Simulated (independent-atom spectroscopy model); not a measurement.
**GdCd₂: photoelectron survey**

Material: GdCd₂, density 8.539 g/cm³ (from a DFT-relaxed cell). Simulated survey. Each area is atoms × Dirac-Hartree-Slater cross section × dipole angular factor (unpolarised light) × TPP-2M mean free path, with flat transmission and tabulated elemental binding energies, so there are no chemical shifts. The TPP-2M gap parameter is set to 0, which shortens the paths if the solid is an insulator. At this photon energy non-dipole terms are ignored and TPP-2M is extrapolated. Listed are full shells bound by more than 14 eV, with kinetic energy above 150 eV and area above 1 % of the strongest (a doublet is listed only if both partners pass the cuts on binding and kinetic energy, and then whole if its stronger partner passes 1 %); Auger lines and the 2s levels of N, O and F are left out, and shallow levels are bands in real solids.

Conditions: photon energy 5414.7 eV, 60° between source and analyser.

```
binding energy (eV)  assignment  relative intensity
               20.0       Gd 5p                 2.2
               63.9       Cd 4p                 8.5
              109.8       Cd 4s                 4.1
              142.6       Gd 4d                10.3
              271.0    Gd 4p3/2                 9.7
              286.0    Gd 4p1/2                 5.4
              378.6       Gd 4s                 5.1
              405.2    Cd 3d5/2                10.4
              411.9    Cd 3d3/2                 7.4
              618.4    Cd 3p3/2                30.0
              652.6    Cd 3p1/2                16.5
              772.0       Cd 3s                18.6
             1189.6    Gd 3d5/2                27.7
             1221.9    Gd 3d3/2                20.2
             1544.0    Gd 3p3/2                35.6
             1688.0    Gd 3p1/2                18.8
             1881.0       Gd 3s                14.9
             3538.0    Cd 2p3/2               100.0
             3727.0    Cd 2p1/2                51.1
             4018.0       Cd 2s                33.7
```

Question: How do the shares of the listed intensity compare with the atomic fractions?

Answer: Cd: 65.2 % of the intensity, 66.7 % of the atoms; Gd: 34.8 % of the intensity, 33.3 % of the atoms. Subshell cross sections and mean free paths differ from peak to peak.
